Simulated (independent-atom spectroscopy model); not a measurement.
**ZrTiPd: ion backscattering**

Material: ZrTiPd, density 7.406 g/cm³ (from a DFT-relaxed cell). Simulated ion backscattering from a thin film (Rutherford cross sections with L'Ecuyer screening, mean atomic weights, no energy loss or resonances); ideal resolution, and atoms about as light as the ion give no peak.

Input settings:

```yaml
task: "rbs"
elements: ["Zr", "Ti", "Pd"]
counts: [1, 1, 1]
density: 7.406   # g/cm^3
ion: "He"
ion_energy: 1.0   # MeV
scattering_angle: 150   # deg
```

Conditions: 1 MeV ⁴He ions, scattering angle 150°.

| energy (keV) | assignment | relative intensity | kinematic factor | cross section (b/sr) |
| --- | --- | --- | --- | --- |
| 731 | Ti | 22.9 | 0.7314 | 2.83 |
| 849 | Zr | 75.8 | 0.8489 | 9.36 |
| 869 | Pd | 100.0 | 0.8690 | 12.4 |
